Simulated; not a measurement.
Li2Se:
```yaml
crystal:
  lattice:
    - [0.00000, 2.97239, 2.97239]
    - [2.97239, 0.00000, 2.97239]
    - [2.97239, 2.97239, 0.00000]
  atoms:
    - { symbol: Li, position: [0.25000, 0.25000, 0.25000] }
    - { symbol: Li, position: [0.75000, 0.75000, 0.75000] }
    - { symbol: Se, position: [0.00000, 0.00000, 0.00000] }
```

Relaxed with PBEsol. Special points in fractions of this cell's reciprocal vectors: Γ (0.000, 0.000, 0.000); X (0.500, 0.000, 0.500); U (0.625, 0.250, 0.625); K (0.375, 0.375, 0.750); L (0.500, 0.500, 0.500); W (0.500, 0.250, 0.750).

Problem. List the band energies nearest the valence-band maximum at these points for PBEsol with spin–orbit coupling (plane waves, PAW).

Solution. In eV from the valence-band maximum; about four levels below and three above (degenerate sets whole), none deeper than 8.9 eV; points with the same levels are listed once.

| k | below | above |
|---|---|---|
| Γ | 0.00 0.00 0.00 0.00 | 3.23 3.23 5.46 5.46 5.46 5.46 |
| X | -1.72 -1.72 -1.55 -1.55 | 2.69 2.69 6.08 6.08 |
| U | -2.22 -2.22 -1.35 -1.35 | 3.87 3.87 7.17 7.17 |
| L | -0.80 -0.80 -0.57 -0.57 | 5.02 5.02 5.78 5.78 |
| W | -2.03 -2.03 -1.94 -1.94 | 4.94 4.94 6.25 6.25 |

Space group Fm-3m (anti-fluorite). The cell was relaxed with PBEsol under the symmetry of its start.

Potentials: the later of the program's two PAW sets.
